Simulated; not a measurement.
From formation energies to a reaction energy: PtPbS3

Level of theory: DFT PBE, scalar-relativistic, plane waves, PAW. Settings: cutoff 420 eV, Γ-centred meshes spaced at most about 0.3 Å⁻¹, and about 0.25 Å⁻¹ or finer for metals (2π included), Gaussian smearing. No spin polarisation.

Formation energies are uncorrected and refer to the elements' standard structures at the same level.

All energies are static (0 K, no zero-point motion). No dispersion correction is applied, so the spacing and binding between layers, chains or molecules are poorly described (PtS2 P-3m1). These runs have no spin–orbit coupling, which can matter for Pb and Pt. The reference form of S is held partly by dispersion forces, which this level lacks.

A trial structure of PtPbS3 (reached from: perovskite family, tilts a0a0a0; relaxed: space group Pm-3m (No. 221), a = 4.788 Å) has a formation energy of 0.106 eV/atom. At its composition the lowest mixture among the elements and 9 reference phases computed alike (others may be missing) consists of these:

| phase | source | ΔE_f (eV/atom) |
| --- | --- | --- |
| PbS (Fm-3m) | COD | -0.550 |
| PtS2 (P-3m1) | Materials Project | -0.374 |

**Question.** Write the balanced decomposition and find its energy per atom, per formula unit and per mole of formula units.

**Answer.** Balancing Pt, Pb and S gives PtPbS3 → PbS + PtS2. The left side holds 5 atoms, and the products take 2/5 (PbS) and 3/5 (PtS2) of them. The mixture therefore lies at 2/5 × (-0.550) + 3/5 × (-0.374) = -0.444 eV/atom. The reaction energy is -0.444 − (0.106) = -0.550 eV/atom. Times 5 atoms that is -2.750 eV per PtPbS3, and times 96.485 it is -265 kJ per mole of PtPbS3. Decomposition is downhill, so the trial structure is unstable against this mixture.
